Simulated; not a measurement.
Input file for the program:

Input:
```yaml
crystal:
  lattice:
    - [1.5700444068, 0.9064655609, 7.6070865018]
    - [-1.5700444068, 0.9064655609, 7.6070865018]
    - [0.0, -1.8129311218, 7.6070865018]
  atoms:
    - { symbol: Mg, position: [0.0, 0.0, 0.0] }
    - { symbol: Mg, position: [0.2220384127, 0.2220384127, 0.2220384127] }
    - { symbol: Mg, position: [0.7779615873, 0.7779615873, 0.7779615873] }
kpoints:
  mp_grid: { grid: [15, 15, 15] }
  band_path:
    path:
      - [[0.0, 0.0, 0.0], [0.5, 0.5, 0.5], [0.8238671557, 0.1761328443, 0.5]]  # Γ-T-H_2
      - [[0.5, -0.1761328443, 0.1761328443], [0.5, 0.0, 0.0], [0.0, 0.0, 0.0], [0.3380664221, -0.3380664221, 0.0]]  # H_0-L-Γ-S_0
      - [[0.6619335779, 0.0, 0.3380664221], [0.5, 0.0, 0.5], [0.0, 0.0, 0.0]]  # S_2-F-Γ
    npoints: 16
basis: { xc_grid: 2 }
hamiltonian:
  xc: lda
  pseudopotentials: { kind: paw }
scf:
  n_extra_bands: 8
  convergence: { dr2_threshold: 0.0000000001 }
  occupations: { method: gaussian, width: 0.1 }
checkpoint: { write: metal.run }
output:
  forces: true
  stress: true
  eigenvalues: true
  cutoff_correction: 700 eV
  dos:
    e_range: [-15.0, 12.0]
    de: 0.05
    nscf_kmesh: { grid: [23, 23, 23] }
    projected: { site_lists: { cell: [Mg] } }
```

Output (shortened):

```
basis.fft_grid_basis auto: the FFT boxes are laid along the combinations [[1, 0, -1], [0, 1, -1], [0, 0, 1]] of the cell's own vectors, 3.140, 3.140 and 7.820 …
Pseudopotential: Mg, paw, valence charge 10
Functional definition: SPW92
Crystal: 3 atoms, lattice volume = 64.958 Å³
Basis set: ecut = 420 eV, 1267 PW (Γ), FFT grids on a1−a3, a2−a3, a3, exchange–correlation on 48×48×108 points (8 copies of the dense FFT grid, shifted against one another)
Bands: 23, of which v1, the nominal top of the filled ones, is band 15 counted from 1 (14 counted from 0)
Symmetry: 12 space group operations
Space group: R-3m (ITA 166), of the structure as read, at distance tolerance 4.0e-5 Å
k-points: 344 of 3375
SCF iter   1: F=—  HF=-5704.817247 eV  |F-HF|=—  |Δ(HF+E_count)|=         —  Δρ=6.49e-3  dr2=1.17e-2  ethr=1.77e-3  ⟨swp⟩=5.0  Hψ=33797  notcnv=0  defer=258
preconditioner: auto → Kerker (q_TF=auto, 2.399 Å⁻¹)
SCF iter   2: F=—  HF=-5704.805206 eV  |F-HF|=—  |Δ(HF+E_count)|=   1.20e-2  Δρ=2.57e-3  dr2=3.05e-3  ethr=3.88e-5  ⟨swp⟩=2.0  Hψ=15073  notcnv=0  defer=296
SCF iter   3: F=—  HF=-5704.804333 eV  |F-HF|=—  |Δ(HF+E_count)|=   8.73e-4  Δρ=6.72e-4  dr2=5.73e-4  ethr=1.02e-5  ⟨swp⟩=2.0  Hψ=10258  notcnv=0  defer=296
SCF iter   4: F=—  HF=-5704.804282 eV  |F-HF|=—  |Δ(HF+E_count)|=   5.09e-5  Δρ=9.46e-5  dr2=5.01e-6  ethr=1.91e-6  ⟨swp⟩=1.3  Hψ=7239  notcnv=0  defer=296
SCF iter   5: F=—  HF=-5704.804281 eV  |F-HF|=—  |Δ(HF+E_count)|=   1.18e-6  Δρ=3.87e-5  dr2=6.38e-7  ethr=1.67e-8  ⟨swp⟩=2.0  Hψ=12282  notcnv=0  defer=296
SCF iter   6: F=—  HF=-5704.804281 eV  |F-HF|=—  |Δ(HF+E_count)|=   2.08e-7  Δρ=5.76e-6  dr2=3.75e-8  ethr=2.13e-9  ⟨swp⟩=2.0  Hψ=11631  notcnv=0  defer=296
SCF iter   7: F=—  HF=-5704.804281 eV  |F-HF|=—  |Δ(HF+E_count)|=   9.75e-9  Δρ=1.82e-6  dr2=4.00e-9  ethr=1.25e-10  ⟨swp⟩=2.3  Hψ=11542  notcnv=0  defer=296
SCF iter   8: F=-5704.804281 eV  HF=-5704.804281 eV  |F-HF|=5.46e-11  |Δ(HF+E_count)|=  9.97e-10  Δρ=3.58e-7  dr2=9.29e-11  ethr=1.00e-12  ⟨swp⟩=6.9  Hψ=34304  notcnv=0
SCF 1 converged in 8 iterations: F = -5704.804281 eV  dr2 = 9.29e-11
NSCF: frozen V_eff on 115 k-points
NSCF: frozen V_eff on 1156 k-points
SCF converged after 8 iterations
Free energy (F): -5704.804281 eV
Harris-Foulkes:  -5704.804281 eV  (|F-HF|=5.46e-11)
Internal energy: -5704.798500 eV  (E = F + TS)
E sigma→0 (E₀):  -5704.801391 eV
Entropy (-TS):   -0.005781 eV (-1.927 meV/atom)
Estimated correction to a cutoff of 700 eV: -0.000463 eV
Fermi energy:    5.935577 eV
--- Per-component energies (eV) ---
  E_band       = -1058.346460
  E_kinetic    = 226.704857
  E_local      = -4791.238161  (includes V_loc(G=0)·N_el)
  E_nonlocal   = 289.898233
  E_hartree    = 1706.611337
  E_xc         = -85.234215
  E_vxc        = -110.808740  (∫ρ·V_xc dr)
  E_paw        = -813.842160  (= ΣΔE_a)
  E_vpaw       = -86.125092  (= ΣTr[D̂ρ^β])
  E_aug_tail   = 0.000001  (compensation charges beyond the density's cutoff)
  E_ewald      = -2238.149831
  E_core_change = 0.451438  (= ΣΔE_core)
  E_smearing   = -0.005781  (= −TS)
  E_closure    =  0.000000  (closes the sum)
  Σ components = -5704.804281   (vs F -5704.804281, Δ=0.00e0)
  [band-id]    e_kinetic+e_local+e_nonlocal+2·e_hartree+e_vxc+e_vpaw+e_augmentation_tail = -1058.346226   (vs E_band -1058.346460, Δ=2.34e-4)
--- Forces (eV/Å), atoms counted from 1 ---
  atom   1  Mg     0.00000000     0.00000000     0.00000000
  atom   2  Mg     0.00000000     0.00000000    -0.00036753
  atom   3  Mg     0.00000000     0.00000000     0.00036753
  max |Σ_I F_I| component: 0.0 eV/Å
--- Stress (GPa, compression-positive) ---
        0.000874       0.000000       0.000000
        0.000000       0.000874       0.000000
        0.000000       0.000000       0.001369
  P = ⅓ Tr σ = 0.0010 GPa (0.010 kbar)
--- Band table (eV; the first three rows and the last of 344) ---
  k-point 0: bands = ["-69.3118", "-69.3092", "-69.3051", "-36.7503", "-36.7465", "-36.7227", "-36.7227", "-36.7205", "-36.7205", "-36.7163", "-36.7150", "-36.7150", "-1.2265", "1.3413", "1.3523", "8.7160", "8.7186", "17.3229", "17.3229", "17.4739", …
  k-point 1: bands = ["-69.3116", "-69.3091", "-69.3050", "-36.7502", "-36.7461", "-36.7238", "-36.7231", "-36.7216", "-36.7209", "-36.7166", "-36.7162", "-36.7152", "-1.1343", "1.3235", "1.5485", "8.5859", "9.0068", "15.5597", "16.3241", "16.4057", …
  k-point 2: bands = ["-69.3112", "-69.3088", "-69.3047", "-36.7499", "-36.7455", "-36.7269", "-36.7247", "-36.7241", "-36.7218", "-36.7200", "-36.7172", "-36.7160", "-0.8584", "1.4788", "1.9270", "8.6097", "9.4479", "13.4642", "14.3772", "15.5525", …
  k-point 343: bands = ["-69.3113", "-69.3096", "-69.3048", "-36.7585", "-36.7292", "-36.7262", "-36.7245", "-36.7238", "-36.7199", "-36.7197", "-36.7164", "-36.7157", "-0.5147", "-0.4548", "4.3053", "4.8227", "13.8306", "14.0620", "15.5113", "16.2129", …
```

Cost: very roughly 60 core-seconds on shared cores.

The workflow started from a Materials Project entry (that database holds measured and hypothetical structures alike); the Crystallography Open Database copy checked does not list it. It is not the phase usual at ambient conditions (space group No. 194). The LDA relaxation kept the symmetry of its start; of distortions, only those at the zone centre were tested.

Potentials: the later of the program's two PAW sets.

The program is a plane-wave DFT code.
